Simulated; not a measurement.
Input:

Input:
```yaml
crystal:
  lattice:
    - [2.8270894296, 0.0, 0.0]
    - [-1.4135447148, 2.4483312648, 0.0]
    - [0.0, 0.0, 25.3275081339]
  atoms:
    - { symbol: Al, position: [0.3333333333, 0.6666666667, 0.8626917167] }
    - { symbol: Al, position: [0.6666666667, 0.3333333333, 0.9540039028] }
    - { symbol: Al, position: [0.3333333333, 0.6666666667, 0.0459960972] }
    - { symbol: Al, position: [0.6666666667, 0.3333333333, 0.1373082833] }
    - { symbol: Al, position: [0.0, 0.0, 0.2278275122] }
    - { symbol: Al, position: [0.3333333333, 0.6666666667, 0.3185634074] }
    - { symbol: Al, position: [0.6666666667, 0.3333333333, 0.409268498] }
    - { symbol: Al, position: [0.0, 0.0, 0.5] }
    - { symbol: Al, position: [0.3333333333, 0.6666666667, 0.590731502] }
    - { symbol: Al, position: [0.6666666667, 0.3333333333, 0.6814365926] }
    - { symbol: Al, position: [0.0, 0.0, 0.7721724878] }
kpoints:
  mp_grid: { grid: [17, 17, 2] }
  band_path:
    path:
      - [[0.0, 0.0, 0.0], [0.5, 0.0, 0.0], [0.3333333333, 0.3333333333, 0.0], [0.0, 0.0, 0.0], [0.0, 0.0, 0.5], [0.5, 0.0, 0.5], [0.3333333333, 0.3333333333, 0.5], [0.0, 0.0, 0.5]]  # Γ-M-K-Γ-A-L-H-A
      - [[0.5, 0.0, 0.5], [0.5, 0.0, 0.0]]  # L-M
      - [[0.3333333333, 0.3333333333, 0.5], [0.3333333333, 0.3333333333, 0.0]]  # H-K
    npoints: 12
hamiltonian:
  xc: r2scan
  pseudopotentials: { paw: { folder: ./paw }, kind: paw }
scf:
  n_extra_bands: 22
  convergence: { dr2_threshold: 0.0000000001 }
  occupations: { method: gaussian, width: 0.1 }
checkpoint: { write: metal.run }
output:
  forces: true
  stress: true
  eigenvalues: true
  cutoff_correction: 700 eV
  dos:
    e_range: [-15.0, 12.0]
    de: 0.05
    nscf_kmesh: { grid: [25, 25, 3] }
    projected: { site_lists: { cell: [Al] } }
```

Output (shortened):

```
Pseudopotential: Al, paw, valence charge 3
Functional definition: r2SCAN
Crystal: 11 atoms, lattice volume = 175.308 Å³
Basis set: ecut = 500 eV, 4449 PW (Γ), exchange–correlation on 96×96×768 points (64 copies of the dense FFT grid, shifted against one another)
Bands: 39, of which v1, the nominal top of the filled ones, is band 17 counted from 1 (16 counted from 0)
Symmetry: 12 space group operations
Space group: P-3m1 (ITA 164), of the structure as read, at distance tolerance 5.6e-5 Å
k-points: 66 of 578
SCF iter   1: F=—  HF=-5944.325273 eV  |F-HF|=—  |Δ(HF+E_count)|=         —  Δρ=2.56e-2  dr2=1.25e0  dr2_τ=4.72e-2  ethr=3.10e-3  ⟨swp⟩=7.4  Hψ=15631  notcnv=0  defer=220
preconditioner: auto → Kerker (q_TF=auto, 2.065 Å⁻¹)
SCF iter   2: F=—  HF=-5944.522770 eV  |F-HF|=—  |Δ(HF+E_count)|=   1.97e-1  Δρ=1.78e-2  dr2=6.01e-1  dr2_τ=2.06e-3  ethr=3.10e-3  ⟨swp⟩=1.7  Hψ=3240  notcnv=0  defer=555
SCF iter   3: F=—  HF=-5944.497852 eV  |F-HF|=—  |Δ(HF+E_count)|=   2.49e-2  Δρ=9.03e-4  dr2=2.19e-3  dr2_τ=7.18e-5  ethr=1.82e-3  ⟨swp⟩=2.0  Hψ=2005  notcnv=0  defer=1007
SCF iter   4: F=—  HF=-5944.499087 eV  |F-HF|=—  |Δ(HF+E_count)|=   1.23e-3  Δρ=3.62e-4  dr2=2.70e-4  dr2_τ=2.21e-6  ethr=6.64e-6  ⟨swp⟩=2.6  Hψ=2682  notcnv=0  defer=1011
SCF iter   5: F=—  HF=-5944.499004 eV  |F-HF|=—  |Δ(HF+E_count)|=   8.24e-5  Δρ=5.98e-5  dr2=6.65e-6  dr2_τ=1.05e-8  ethr=8.18e-7  ⟨swp⟩=1.2  Hψ=1813  notcnv=0  defer=1011
SCF iter   6: F=—  HF=-5944.499007 eV  |F-HF|=—  |Δ(HF+E_count)|=   2.41e-6  Δρ=7.84e-6  dr2=1.22e-7  dr2_τ=4.93e-10  ethr=2.01e-8  ⟨swp⟩=1.7  Hψ=2256  notcnv=0  defer=1011
SCF iter   7: F=—  HF=-5944.499018 eV  |F-HF|=—  |Δ(HF+E_count)|=   1.17e-5  Δρ=1.54e-6  dr2=4.18e-9  dr2_τ=3.39e-11  ethr=3.70e-10  ⟨swp⟩=2.0  Hψ=2523  notcnv=0  defer=1011
SCF iter   8: F=—  HF=-5944.499018 eV  |F-HF|=—  |Δ(HF+E_count)|=   1.20e-9  Δρ=2.53e-7  dr2=1.07e-10  dr2_τ=1.18e-12  ethr=1.27e-11  ⟨swp⟩=1.0  Hψ=1581  notcnv=0  defer=1011
SCF iter   9: F=-5944.499018 eV  HF=-5944.499018 eV  |F-HF|=1.82e-12  |Δ(HF+E_count)|=  3.09e-11  Δρ=1.56e-8  dr2=5.13e-13  dr2_τ=4.99e-15  ethr=1.00e-12  ⟨swp⟩=15.2  Hψ=18490  notcnv=0
SCF 1 converged in 9 iterations: F = -5944.499018 eV  dr2 = 5.13e-13
NSCF: frozen V_eff on 111 k-points
NSCF: frozen V_eff on 182 k-points
SCF converged after 9 iterations
Free energy (F): -5944.499018 eV
Harris-Foulkes:  -5944.499018 eV  (|F-HF|=1.82e-12)
Internal energy: -5944.479861 eV  (E = F + TS)
E sigma→0 (E₀):  -5944.489440 eV
Entropy (-TS):   -0.019157 eV (-1.742 meV/atom)
Estimated correction to a cutoff of 700 eV: -0.002000 eV
Fermi energy:    8.330854 eV
--- Per-component energies (eV) ---
  E_band       = 116.003360
  E_kinetic    = 254.988965
  E_local      = 124.590638  (includes V_loc(G=0)·N_el)
  E_nonlocal   = 103.703904
  E_hartree    = 1.416203
  E_xc         = -386.814563
  E_vxc        = -347.371666  (∫ρ·V_xc dr)
  E_paw        = -5223.742430  (= ΣΔE_a)
  E_vpaw       = -36.241905  (= ΣTr[D̂ρ^β])
  E_aug_tail   = 0.000007  (compensation charges beyond the density's cutoff)
  E_vtau       = 13.501010  (kinetic-family band-sum trace: ∫τ·v_τ [+ j·A + Jᵃ·Aᵃ] dr)
  E_ewald      = -817.961397
  E_core_change = -0.661189  (= ΣΔE_core)
  E_smearing   = -0.019157  (= −TS)
  E_closure    = 0.000000  (closes the sum)
  Σ components = -5944.499018   (vs F -5944.499018, Δ=0.00e0)
  [band-id]    e_kinetic+e_local+e_nonlocal+2·e_hartree+e_vxc+e_vpaw+e_augmentation_tail+e_vtau = 116.003360   (vs E_band 116.003360, Δ=4.89e-7)
--- Forces (eV/Å), atoms counted from 1 ---
  atom   1  Al     0.00000000     0.00000000     0.00072720
  atom   2  Al     0.00000000     0.00000000    -0.00059978
  atom   3  Al     0.00000000     0.00000000     0.00059978
  atom   4  Al     0.00000000     0.00000000    -0.00072720
  atom   5  Al     0.00000000     0.00000000    -0.00001576
  atom   6  Al     0.00000000     0.00000000    -0.00022243
  atom   7  Al     0.00000000     0.00000000    -0.00056937
  atom   8  Al     0.00000000     0.00000000     0.00000000
  atom   9  Al     0.00000000     0.00000000     0.00056937
  atom  10  Al     0.00000000     0.00000000     0.00022243
  atom  11  Al     0.00000000     0.00000000     0.00001576
  max |Σ_I F_I| component: 9.40e-19 eV/Å
--- Stress (GPa, compression-positive) ---
       -0.006316       0.000000       0.000000
        0.000000      -0.006316       0.000000
        0.000000       0.000000       0.014780
  P = ⅓ Tr σ = 0.0007 GPa (0.007 kbar)
--- Band table (eV; the first three rows and the last of 66) ---
  k-point 0: bands = ["-3.7569", "-3.5235", "-3.4978", "-2.7833", "-2.7758", "-1.5698", "-1.5692", "0.1010", "0.1138", "2.2149", "2.2297", "4.8487", "4.8749", "7.8268", "7.8377", "11.2093", "11.2105", "14.9309", "14.9312", "18.8317", "18.8771", "19.9956", …
  k-point 1: bands = ["-3.7070", "-3.6830", "-3.2133", "-3.1975", "-2.2346", "-2.2331", "-0.7918", "-0.7849", "1.1057", "1.1229", "3.1971", "3.7797", "6.2819", "6.3001", "9.4721", "9.4760", "13.0322", "13.0329", "16.8803", "16.8916", "20.0391", "20.0391", …
  k-point 2: bands = ["-3.6663", "-3.4331", "-3.4073", "-2.6934", "-2.6858", "-1.4805", "-1.4800", "0.1891", "0.2019", "2.3013", "2.3161", "4.9335", "4.9598", "7.9078", "7.9189", "11.2820", "11.2849", "14.9754", "14.9891", "18.0664", "18.2390", "18.2789", …
  k-point 65: bands = ["4.2804", "4.2848", "4.3036", "4.3129", "4.6330", "4.7215", "4.7501", "4.7736", "5.4644", "5.5535", "5.6641", "5.7172", "5.7235", "5.8503", "6.2769", "6.2912", "6.5176", "6.8153", "6.9070", "7.0422", "7.0741", "7.8516", "8.6657", …
```

Cost: very roughly 4 core-minutes on shared cores.

The start of the workflow was typed in or built on a structure type; neither database checked (COD, Materials Project) lists it. The cell is fcc Al with one stacking fault per 11 close-packed layers, not the perfect crystal usual at ambient conditions (space group No. 225). Symmetry was held in the r²SCAN relaxation; its stability against distortions is not shown here.

Potentials: the earlier of the program's two PAW sets. The files were generated under PBE; for other functionals the program regenerates the frozen cores, and for LDA and PBEsol the local potential too.

The program is a plane-wave DFT code.
